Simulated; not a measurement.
A starting guess for PtRhN2:

```
CELL_PARAMETERS angstrom
      1.41630     0.81770     5.95630
     -1.41630     0.81770     5.95630
      0.00000    -1.63540     5.95630
ATOMIC_POSITIONS crystal
  Rh 0.50000 0.50000 0.50000
  Pt 0.00000 0.00000 0.00000
  N  0.88776 0.88776 0.88776
  N  0.11224 0.11224 0.11224
```

Spin-polarised; directions of the starting spins, atom by atom: ↑ 0 0 0.

What pressure and largest force component does DFT-PBE with PAW potentials find here?

48.9 GPa and 4.53 eV/Å.

Cell and atoms are relaxed under the start's symmetry. What changes?

The volume grows by 12.7 % and the energy changes by -314 meV/atom; space group R-3m. Structure at the end of this first relaxation, on a coarse k-mesh:
```
CELL_PARAMETERS angstrom
      1.47196     0.84984     6.21437
     -1.47196     0.84984     6.21437
      0.00000    -1.69967     6.21437
ATOMIC_POSITIONS crystal
  Rh 0.50000 0.50000 0.50000
  Pt 0.00000 0.00000 0.00000
  N  0.89547 0.89547 0.89547
  N  0.10453 0.10453 0.10453
```

The start of the workflow was typed in or built on a structure type; neither database checked (COD, Materials Project) lists it. Whether it is the stable phase at ambient conditions was not checked. Symmetry was held in the PBE relaxation; whether a distortion lowers the energy is not shown. The workflow began spin-polarised and lost its moments. Its formation energy is positive at this level, so the cell may be metastable or incomplete. Scalar-relativistic: spin–orbit coupling is off unless named, which matters more the heavier the elements.

Potentials: the earlier of the program's two PAW sets.
